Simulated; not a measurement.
## Property card for As₂Pt

As₂Pt:
```
As2Pt
1.0
    6.00938     0.00000     0.00000
    0.00000     6.00938     0.00000
    0.00000     0.00000     6.00938
Pt As
4 8
Direct
  0.00000   0.00000   0.00000
  0.50000   0.00000   0.50000
  0.50000   0.50000   0.00000
  0.00000   0.50000   0.50000
  0.38395   0.38395   0.38395
  0.11605   0.61605   0.88395
  0.88395   0.11605   0.61605
  0.61605   0.88395   0.11605
  0.61605   0.61605   0.61605
  0.88395   0.38395   0.11605
  0.11605   0.88395   0.38395
  0.38395   0.11605   0.88395
```

Space group Pa-3 (No. 205); conventional cell a = b = c = 6.0094 Å, α = β = γ = 90.00°.

Method: DFT-r²SCAN with PAW potentials. The cell and atoms are relaxed at this level. Other levels are named where they apply.

### Cell and energy

```json
{
  "volume_per_atom": "18.08 Å³",
  "density": "10.56 g/cm³"
}
```

### Electronic structure

```json
{
 "band_gap": "0.36 eV (indirect)",
 "valence_band_maximum": "off the standard path, at k = (0.000, 0.357, 0.378) in fractions of the reciprocal vectors",
 "conduction_band_minimum": "at R",
 "smallest_direct_gap_on_the_standard_path": "1.12 eV",
 "hole_effective_mass": "0.12, 0.20, 0.48 mₑ (principal values)",
 "HSE06 gap on the r²SCAN cell": "0.61 eV",
 "Gap with spin–orbit coupling": "0.38 eV (the band order may be inverted)"
}
```

### Mechanics

```json
{
  "Bulk modulus (Birch–Murnaghan fit)": "152 GPa",
  "Pressure derivative B′": "5.1",
  "Elastic constants (relaxed ions, GPa)": "C11 = 333, C12 = 62.6, C44 = 81.1",
  "mechanical_stability": "stable (all eigenvalues of C positive)",
  "hill_bulk_and_shear_moduli": "153 and 99.6 GPa",
  "Young's modulus": "245 GPa",
  "Poisson's ratio": "0.23",
  "debye_temperature_from_the_elastic_constants": "386 K"
}
```

### Phonons

```json
{
 "Highest zone-centre frequency (without LO–TO term)": "288 cm^-1",
 "zone_centre_stability": "no imaginary mode at Γ",
 "dynamical_stability_on_the_path": "stable (no imaginary branch)",
 "zero_point_energy": "35.9 meV/atom",
 "Vibrational entropy at 300 K": "29.6 J/(K·mol of atoms)"
}
```

### Charges

```json
{
 "bader_charges": "Pt -0.34, As +0.17 e"
}
```

The cell was relaxed with r²SCAN under the symmetry of its start. No spin polarisation was allowed. Scalar-relativistic: spin–orbit coupling is off unless named, which matters more the heavier the elements.

Potentials: the later of the program's two PAW sets.
